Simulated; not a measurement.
Property card for YTiGe

YTiGe:
```yaml
crystal:
  lattice:
    - [4.06152, 0.00000, 0.00000]
    - [0.00000, 4.06152, 0.00000]
    - [0.00000, 0.00000, 7.68748]
  atoms:
    - { symbol: Y, position: [0.00000, 0.50000, 0.34361] }
    - { symbol: Y, position: [0.50000, 0.00000, 0.65639] }
    - { symbol: Ti, position: [0.50000, 0.50000, 0.00000] }
    - { symbol: Ti, position: [0.00000, 0.00000, 0.00000] }
    - { symbol: Ge, position: [0.50000, 0.00000, 0.24279] }
    - { symbol: Ge, position: [0.00000, 0.50000, 0.75721] }
```
The run is spin-polarised; directions of the spins, atom by atom: 0 0 ↑ ↑ 0 0.

Space group P4/nmm (No. 129); conventional cell a = b = 4.0615 Å, c = 7.6875 Å, α = β = γ = 90.00°.

Method: PBE in a plane-wave PAW code. Structure relaxed to zero pressure with the same functional. Other levels are named where they apply.

### Cell and energy

| Item | Value |
|---|---|
| Volume per atom | 21.14 Å³ |
| Density | 5.48 g/cm³ |
| Formation energy from the elements (no fitted shifts) | -0.72 eV/atom |

### Electronic structure

| Item | Value |
|---|---|
| Electronic character | metallic (no gap) |
| Density of states at the Fermi level | 0.71 states/eV per atom (mean over ±0.08 eV) |

### Magnetism

| Property | Result |
|---|---|
| Magnetic order | ferrimagnetic |
| Net moment | 0.08 μB per atom |

The workflow started from a Materials Project entry (that database holds measured and hypothetical structures alike); the Crystallography Open Database files this formula in space group No. 129, but the cells were not matched. Whether it is the stable phase at ambient conditions was not checked. The PBE relaxation kept the symmetry of its start, as lowered by the spin order; its stability against distortions is not shown here. The final state is ferrimagnetic, the only order run, not a proven ground state. Point labels and valley counts follow the cell and symmetry of the run, lower than the named group. The references are the lowest solids computed at this level, not always the standard phases. Scalar-relativistic: spin–orbit coupling is off unless named, which matters more the heavier the elements.

Potentials: the later of the program's two PAW sets.
